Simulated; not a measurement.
Input:

Starting cell, MgSe (rock salt):

```
CELL_PARAMETERS angstrom
      0.00000     5.47223     5.47223
      2.73611     0.00000     2.73611
      2.73611     2.73611     0.00000
ATOMIC_POSITIONS crystal
  Se 0.00000 0.00000 0.00000
  Se 0.50000 0.00000 0.00000
  Mg 0.25000 0.50000 0.50000
  Mg 0.75000 0.50000 0.50000
```

The atoms are displaced by Q × the pattern below (from a DFPT mode at L = (0.5, 0.0, 0.0), largest move 1; Q in Å), at fixed cell. (q is in reciprocal vectors of the primitive cell; the cell shown is doubled to hold the pattern.)

```
atom       x       y       z
----  ------  ------  ------
Se1   -0.577   0.577   0.577
Se2    0.577  -0.577  -0.577
```

Atoms not listed stay in place.

Computed with r2SCAN (plane waves to 500 eV, PAW, scalar-relativistic). k mesh 5×10×10 (Γ-centred), Fermi-Dirac smearing 0.05 eV. E stands for the smeared free energy. MgSe was relaxed with its symmetry unable to fall. ΔE is measured from the undisplaced structure.

The scan covers Q from -0.280 to 0.280 Å in 13 points.

Question: Which space group does the distorted structure have?

Answer: R-3m (No. 166), lowered from Fm-3m.

Question: Is this a single well or a double well?

Answer: A single well with its minimum at or next to zero displacement.

Question: What is the energy change at Q = 0.280 Å?

Answer: 732 meV/cell.

Question: What harmonic wavenumber does the curvature at Q = 0 give?

Answer: 179 cm⁻¹.

(For displaced atoms, the force is minus the slope of the energy, and its curvature is a force constant, which sets phonon frequencies.)
